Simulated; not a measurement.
CaO in space group P6_3/mmc (No. 194; Ca on 2d, O on 2c) under volume change, r²SCAN in a plane-wave PAW code, shape and atoms relaxed at each volume.

| V (Å³/atom) | E − E(relaxed) (meV/atom) | P (GPa) | gap on the k-mesh (eV) |
|---|---|---|---|
| 14.899 | 45.7 | 10.79 | 4.00 |
| 15.391 | 19.2 | 6.61 | 3.87 |
| 15.882 | 4.6 | 3.05 | 3.75 |
| 16.373 | 0.0 | 0.00 | 3.63 |
| 16.864 | 4.1 | -2.60 | 3.52 |
| 17.355 | 15.5 | -4.82 | 3.41 |
| 17.847 | 33.3 | -6.71 | 3.30 |

Problem. What does a third-order Birch–Murnaghan fit give for V₀, B₀ and B′?

Solution. V₀ = 16.37 Å³/atom, B₀ = 93.6 GPa, B′ = 4.3.

Problem. How does the gap respond to pressure near equilibrium?

Solution. dE_g/d ln V ≈ -3.8 eV, so dE_g/dP = −(dE_g/d ln V)/B₀ ≈ 41 meV/GPa (for the gap sampled on this mesh).

The start of the workflow was typed in or built on a structure type; the Crystallography Open Database copy checked does not list it. It is not the phase usual at ambient conditions (space group No. 225). The r²SCAN relaxation kept the symmetry of its start; its stability against distortions is not shown here.

Potentials: the earlier of the program's two PAW sets. The files were generated under PBE; for other functionals the program regenerates the frozen cores, and for LDA and PBEsol the local potential too.
